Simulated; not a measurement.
Given:

LiF:
Space group Fm-3m (No. 225); a = 4.010 Å, b = 4.010 Å, c = 4.010 Å, α = 90.00°, β = 90.00°, γ = 90.00°

| atom | site | symmetry | x | y | z |
|---|---|---|---|---|---|
| Li | 4a | m-3m | 0.0000 | 0.0000 | 0.0000 |
| F | 4b | m-3m | 0.5000 | 0.5000 | 0.5000 |
(The calculation used a cell of 2 atoms; values per cell refer to that cell.)

This is the HSE06-relaxed structure.

All from DFT-HSE06 with PAW potentials, unless another level is named. Predict the band gap.

11.53 eV (smallest direct gap 11.53 eV).

Give the conduction-band minimum.

at Γ.

Next, the valence-band maximum?

in effect at Γ. The highest level found is on the K–Γ line, 86 % of the way from K, but it lies only 0.0008 eV above the level at Γ, too little to tell the two apart.

Symmetry was held in the HSE06 relaxation. The hybrid was solved on a coarse mesh, the path and, where they were found, the r²SCAN edge points; its band edges are the extreme levels among these.

Potentials: the earlier of the program's two PAW sets. The files were generated under PBE; for other functionals the program regenerates the frozen cores, and for LDA and PBEsol the local potential too.
